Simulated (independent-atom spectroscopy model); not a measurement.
**X-ray reflectivity of Nb₂O₅ / HfN / CeO₂ / Ni / Al₂O₃**

Simulated: specular X-ray reflectivity by Parratt recursion with Névot-Croce roughness and Henke factors; no beam divergence or background; θ is the grazing angle of incidence, not 2θ. Photon energy 6930.3 eV; layers from the top.

```tsv
layer	density (g/cm³)	thickness (nm)	roughness of its top (nm)
Nb₂O₅	3.95	9.99	0.3
HfN	13.51	14	0.93
CeO₂	6.81	10.7	0.24
Ni	8.16	8.43	0.19
Al₂O₃	3.95	substrate	0.22
```

```
θ (°)  log₁₀ R
 0.08    -0.01
 0.11    -0.02
 0.14    -0.02
 0.17    -0.03
  0.2    -0.03
 0.23    -0.04
 0.26    -0.05
 0.29    -0.07
 0.32    -0.08
 0.35    -0.11
 0.38    -0.15
 0.41    -0.21
 0.44    -0.30
 0.47    -0.37
  0.5    -0.38
 0.53    -0.41
 0.56    -0.53
 0.59    -0.75
 0.62    -1.02
 0.65    -1.62
 0.68    -1.61
 0.71    -1.35
 0.74    -1.47
 0.77    -1.83
  0.8    -2.20
 0.83    -2.39
 0.86    -2.41
 0.89    -2.62
 0.92    -3.68
 0.95    -2.82
 0.98    -2.38
 1.01    -2.42
 1.04    -2.55
 1.07    -2.33
  1.1    -2.21
 1.13    -2.41
 1.16    -3.11
 1.19    -3.81
 1.22    -3.04
 1.25    -3.03
 1.28    -3.31
 1.31    -3.56
 1.34    -3.70
 1.37    -3.53
  1.4    -3.15
 1.43    -3.05
 1.46    -3.28
 1.49    -3.77
 1.52    -3.69
 1.55    -3.65
 1.58    -4.51
 1.61    -3.90
 1.64    -3.20
 1.67    -3.05
  1.7    -3.23
 1.73    -3.78
 1.76    -4.67
 1.79    -4.49
 1.82    -4.49
 1.85    -4.09
```

The reflectivity stays below one half from 0.47° on. Away from its ends the grid shows 8 minima deeper than 0.02 in log₁₀ R, and log₁₀ R is -4.1 at 1.85°. Above the critical angle this step would barely resolve the fastest fringes.
